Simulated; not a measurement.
Input:

Input:
```yaml
crystal:
  lattice:
    - [6.1343517882, 0.0, 0.0]
    - [-3.0671758941, 5.3125044843, 0.0]
    - [0.0, 0.0, 2.9366232078]
  atoms:
    - { symbol: Ni, position: [0.7626530979, 0.7626530979, 0.0] }
    - { symbol: Ni, position: [0.0, 0.2373469021, 0.0] }
    - { symbol: Ni, position: [0.2373469021, 0.0, 0.0] }
    - { symbol: Ni, position: [0.3813531942, 0.3813531942, 0.5] }
    - { symbol: Ni, position: [0.0, 0.6186468058, 0.5] }
    - { symbol: Ni, position: [0.6186468058, 0.0, 0.5] }
    - { symbol: Ge, position: [0.6666666667, 0.3333333333, 0.0] }
    - { symbol: Ge, position: [0.3333333333, 0.6666666667, 0.0] }
    - { symbol: B, position: [0.0, 0.0, 0.5] }
kpoints:
  mp_grid: { grid: [8, 8, 14] }
hamiltonian:
  xc: r2scan
  pseudopotentials: { kind: paw }
scf:
  occupations: { method: gaussian, width: 0.05 }
relax:
  f_tol: 0.01
  max_steps: 60
  cell: { stress_tol: 0.03 }
output: { eigenvalues: true }
```

Output (shortened):

```
Pseudopotential: Ni, paw, valence charge 18
Pseudopotential: Ge, paw, valence charge 14
Pseudopotential: B, paw, valence charge 3
Functional definition: r2SCAN
Crystal: 9 atoms, lattice volume = 95.701 Å³
Basis set: ecut = 500 eV, 2435 PW (Γ), exchange–correlation on 180×180×96 points (64 copies of the dense FFT grid, shifted against one another)
Bands: 84, of which v1, the nominal top of the filled ones, is band 70 counted from 1 (69 counted from 0)
Symmetry: 12 space group operations
Space group: P-62m (ITA 189), of the structure as read, at distance tolerance 4.6e-5 Å
k-points: 80 of 896 (time reversal used)
SCF 1 converged in 11 iterations: F = -43836.643069 eV  dr2 = 4.44e-8
relax step   1: F+E_penalty+E_count = -43836.64306920 eV  Δ(F+E_penalty+E_count) = +0.000e0 eV  max|allowed force component| = 1.206e-2 eV/Å  Δτ_max = 0.0000 Å  P = +0.033 GPa  Ω = 95.701 Å³  (11 SCF iters, dr2 threshold 1.00e-7 eV, accepted)
Crystal: 9 atoms, lattice volume = 95.706 Å³
Basis set: ecut = 500 eV, 2423 PW (Γ), exchange–correlation on 180×180×96 points (64 copies of the dense FFT grid, shifted against one another)
SCF 2 converged in 7 iterations: F = -43836.643098 eV  dr2 = 1.47e-9
relax step   2: F+E_penalty+E_count = -43836.64309811 eV  Δ(F+E_penalty+E_count) = -2.891e-5 eV  max|allowed force component| = 8.655e-3 eV/Å  Δτ_max = 0.0006 Å  P = +0.017 GPa  Ω = 95.706 Å³  energy of the carried Pulay correction = -5.277e-6 eV  (7 SCF …
Crystal: 9 atoms, lattice volume = 95.706 Å³
SCF 3 converged in 7 iterations: F = -43836.643101 eV  dr2 = 5.15e-12
relax step   3: F+E_penalty+E_count = -43836.64310147 eV  Δ(F+E_penalty+E_count) = -3.356e-6 eV  max|allowed force component| = 8.611e-3 eV/Å  Δτ_max = 0.0000 Å  P = +0.017 GPa  Ω = 95.706 Å³  stress off target by 3.08e-2 GPa  SCF on the basis re-selected at …
Crystal: 9 atoms, lattice volume = 95.700 Å³
SCF 4 converged in 9 iterations: F = -43836.643140 eV  dr2 = 8.83e-10
relax step   4: F+E_penalty+E_count = -43836.64314046 eV  Δ(F+E_penalty+E_count) = -3.899e-5 eV  max|allowed force component| = 5.387e-4 eV/Å  Δτ_max = 0.0015 Å  P = +0.017 GPa  Ω = 95.700 Å³  energy of the carried Pulay correction = +5.299e-6 eV  (9 SCF …
Crystal: 9 atoms, lattice volume = 95.700 Å³
SCF 5 converged in 6 iterations: F = -43836.643138 eV  dr2 = 1.15e-11
relax step   5: F+E_penalty+E_count = -43836.64313795 eV  Δ(F+E_penalty+E_count) = +2.509e-6 eV  max|allowed force component| = 5.550e-4 eV/Å  Δτ_max = 0.0000 Å  P = +0.017 GPa  Ω = 95.700 Å³  stress off target by 1.84e-2 GPa  SCF on the basis re-selected at …
SCF converged after 6 iterations
Free energy (F): -43836.643138 eV
Harris-Foulkes:  -43836.643138 eV  (|F-HF|=0.00e0)
Internal energy: -43836.639678 eV  (E = F + TS)
E sigma→0 (E₀):  -43836.641408 eV
Entropy (-TS):   -0.003460 eV (-0.384 meV/atom)
Fermi energy:    17.711641 eV
--- Per-component energies (eV) ---
  E_band       = -1912.563320
  E_kinetic    = 1982.644991
  E_local      = -25233.619489  (includes V_loc(G=0)·N_el)
  E_nonlocal   = 4718.649227
  E_hartree    = 10753.291075
  E_xc         = -646.462182
  E_vxc        = -885.721386  (∫ρ·V_xc dr)
  E_paw        = -14038.137459  (= ΣΔE_a)
  E_vpaw       = -4063.318250  (= ΣTr[D̂ρ^β])
  E_aug_tail   = 0.001380  (compensation charges beyond the density's cutoff)
  E_vtau       = 62.218292  (kinetic-family band-sum trace: ∫τ·v_τ [+ j·A + Jᵃ·Aᵃ] dr)
  E_ewald      = -21369.016837
  E_core_change = -3.990385  (= ΣΔE_core)
  E_smearing   = -0.003460  (= −TS)
  E_closure    = 0.000000  (closes the sum)
  Σ components = -43836.643138   (vs F -43836.643138, Δ=0.00e0)
--- Forces (eV/Å), atoms counted from 1 ---
  atom   1  Ni    -0.00026000    -0.00045033     0.00000000
  atom   2  Ni    -0.00026000     0.00045033     0.00000000
  atom   3  Ni     0.00052000     0.00000000     0.00000000
  atom   4  Ni     0.00027752     0.00048068     0.00000000
  atom   5  Ni     0.00027752    -0.00048068     0.00000000
  atom   6  Ni    -0.00055504     0.00000000     0.00000000
  atom   7  Ge     0.00000000     0.00000000     0.00000000
  atom   8  Ge     0.00000000     0.00000000     0.00000000
  atom   9  B      0.00000000     0.00000000     0.00000000
  max |Σ_I F_I| component: 6.19e-17 eV/Å
--- Stress (GPa, compression-positive) ---
        0.016485       0.000000       0.000000
        0.000000       0.016485       0.000000
        0.000000       0.000000       0.018428
  P = ⅓ Tr σ = 0.0171 GPa (0.171 kbar)
--- Band table (eV; the first three rows and the last of 80) ---
  k-point 0: bands = ["-89.0918", "-89.0835", "-89.0835", "-88.9607", "-88.9607", "-88.9601", "-48.1774", "-48.1146", "-48.1146", "-48.0256", "-48.0150", "-48.0150", "-47.9739", "-47.9739", "-47.9610", "-47.9347", "-47.9338", "-47.9338", "-47.9078", …
  k-point 1: bands = ["-89.0917", "-89.0834", "-89.0834", "-88.9607", "-88.9607", "-88.9601", "-48.1772", "-48.1146", "-48.1146", "-48.0245", "-48.0150", "-48.0150", "-47.9753", "-47.9753", "-47.9614", "-47.9357", "-47.9341", "-47.9341", "-47.9076", …
  k-point 2: bands = ["-89.0915", "-89.0833", "-89.0833", "-88.9605", "-88.9605", "-88.9601", "-48.1767", "-48.1147", "-48.1147", "-48.0210", "-48.0150", "-48.0150", "-47.9790", "-47.9790", "-47.9625", "-47.9387", "-47.9348", "-47.9348", "-47.9072", …
  k-point 79: bands = ["-89.0897", "-89.0823", "-89.0823", "-88.9598", "-88.9598", "-88.9597", "-48.1744", "-48.1137", "-48.1132", "-48.0188", "-48.0180", "-48.0019", "-48.0012", "-47.9832", "-47.9706", "-47.9699", "-47.9337", "-47.9325", "-47.9315", …
--- Relaxed structure (3 steps of the walk, 3 accepted, 2 SCFs on fresh bases) ---
  F+E_penalty+E_count = -43836.64313795 eV   max|allowed force component| = 5.550e-4 eV/Å   (the final SCF, on the basis selected at the relaxed cell)
  cell:  # Å, volume = 95.7001 Å³
    - [6.136159775876432, 0.0, 0.0]
    - [-3.068079887938216, 5.314070247589217, 0.0]
    - [0.0, 0.0, 2.9348675423385946]
  atoms:
    - { symbol: Ni, position: [0.7624720931633604, 0.7624720931633605, 0.0] }
    - { symbol: Ni, position: [0.0, 0.23752790683663966, 0.0] }
    - { symbol: Ni, position: [0.23752790683663966, 0.0, 0.0] }
    - { symbol: Ni, position: [0.38100219906220734, 0.38100219906220734, 0.5] }
    - { symbol: Ni, position: [-5.551115123125783e-17, 0.6189978009377927, 0.5] }
    - { symbol: Ni, position: [0.6189978009377928, 0.0, 0.5] }
    - { symbol: Ge, position: [0.6666666666666667, 0.3333333333333333, 0.0] }
    - { symbol: Ge, position: [0.3333333333333333, 0.6666666666666667, 0.0] }
    - { symbol: B, position: [0.0, 0.0, 0.5] }
```

Cost: roughly 14 core-minutes on shared cores.

The workflow started from a Materials Project entry (that database holds measured and hypothetical structures alike); the Crystallography Open Database copy checked does not list it. Whether it is the stable phase at ambient conditions was not checked. The cell was relaxed with r²SCAN under the symmetry of its start; its stability against distortions is not shown here. No spin polarisation was allowed. Spin–orbit coupling is left out wherever it is not named.

Potentials: the later of the program's two PAW sets.

The program is a plane-wave DFT code.
